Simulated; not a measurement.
ZnO in space group Pm-3n (No. 223; Zn on 6c, O on 6d) at seven volumes, plane-wave PAW r²SCAN, scaled uniformly. One row is withheld.

```csv
V (Å³/atom),P (GPa),gap on the k-mesh (eV)
13.174,13.85,1.39
13.609,8.47,1.39
14.043,3.90,1.39
14.477,0.01,1.38
14.912,-3.30,1.37
15.346,-6.11,1.35
15.780,?,?
```

Question: Fit the shown pressures and predict the withheld one.

Answer: P = (3/2)B₀(x^(7/2) − x^(5/2))[1 + (3/4)(B′ − 4)(x − 1)] with x = (V₀/V)^(2/3). Least squares on the six rows gives V₀ = 14.479 Å³/atom, B₀ = 119 GPa, B′ = 4.36. At V = 15.780, x = 0.9443 and P = -8.49 GPa. The run itself gave -8.51 GPa.

Question: Do the same for the gap.

Answer: A parabola in y = ln(V/V₀) gives E_g = 1.38 + (-0.4)y + (-3)y² eV; at y = 0.0860 the fit, with its coefficients unrounded, gives 1.33 eV. The run gave 1.33 eV.

The start of the workflow was typed in or built on a structure type; neither database checked (COD, Materials Project) lists it. It is not the phase usual at ambient conditions (space group No. 186). The r²SCAN relaxation kept the symmetry of its start; whether a distortion lowers the energy is not shown.

Potentials: the earlier of the program's two PAW sets. The files were generated under PBE; for other functionals the program regenerates the frozen cores, and for LDA and PBEsol the local potential too.
